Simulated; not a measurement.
## NiPt₃O₆: what symmetry allows forces and stress to be

```
Ni Pt O
1.0
     3.43796   -5.12020    0.16495
     3.43796    5.12020   -0.16495
     0.00000   -0.10543    3.12412
Ni Pt O
1 3 6
Direct
  0.00000 0.00000 0.00000
  0.50000 0.50000 0.00000
  0.00000 0.50000 0.50000
  0.50000 0.00000 0.50000
  0.83310 0.16690 0.39890
  0.16690 0.83310 0.60110
  0.81397 0.53970 0.96474
  0.18603 0.46030 0.03526
  0.46030 0.18603 0.96474
  0.53970 0.81397 0.03526
```

All numbers below come from an electronic-structure code, DFT PBE, scalar-relativistic, plane waves, PAW.

Plane waves to 420 eV, a k mesh through Γ of 6×6×12 on the computed 10-atom cell and Gaussian smearing (0.10 eV); collinear spin from starting moments 1.65 0 0 0 0.13 0.13 0 0 0 0 μB.

This distorted cell has space group C2/m, with 4 operations that respect the starting moments. 

Without a calculation: in which directions can each atom feel a force?

A force must be left unchanged by every operation that keeps its atom in place, so it lies in the space that those operations leave fixed. Atoms that the group maps onto each other feel forces of one size.
```tsv
atom	site symmetry	operations at the site	equivalent to atom	allowed force (Cartesian)
Ni1	2/m	4	1	none
Pt2	2/m	4	2	none
Pt3	-1	2	3	none
Pt4	-1	2	3	none
O5	m	2	5	in the plane normal to (1.00, 0.00, 0.00)
O6	m	2	5	in the plane normal to (1.00, 0.00, 0.00)
O7	1	1	7	any direction
O8	1	1	7	any direction
O9	1	1	7	any direction
O10	1	1	7	any direction
```

That leaves 5 independent force components of 30. A relaxation in this cell that keeps the symmetry moves the atoms in these directions alone.

And the stress tensor?

It must be invariant under the point group, which leaves 4 independent components: xz, xy vanish.

Do the computed values obey this?

Yes. Forces (eV/Å):
```
Ni1  0.000  0.000  0.000
Pt2  0.000  0.000  0.000
Pt3  0.000  0.000  0.000
Pt4  0.000  0.000  0.000
O5   0.000 -2.793  0.072
O6   0.000  2.793 -0.072
O7   2.362  0.223  3.138
O8  -2.362 -0.223 -3.138
O9  -2.362  0.223  3.138
O10  2.362 -0.223 -3.138
```

Stress (GPa, compression positive, xx yy zz yz xz xy): 40.93 27.59 21.17 19.91 0.00 0.00. The program imposes the same operations on density, forces and stress, so this confirms the analysis and is no independent test of the calculation.

Spin-orbit coupling is left out, which matters for the bands of heavy elements. The cell holds one magnetic atom, so it can only be ferromagnetic; an antiferromagnetic order may lie lower.

Cost: 1 run of about 2.4 core-minutes, on Intel Xeon Platinum 8375C (Ice Lake) (shared hosts).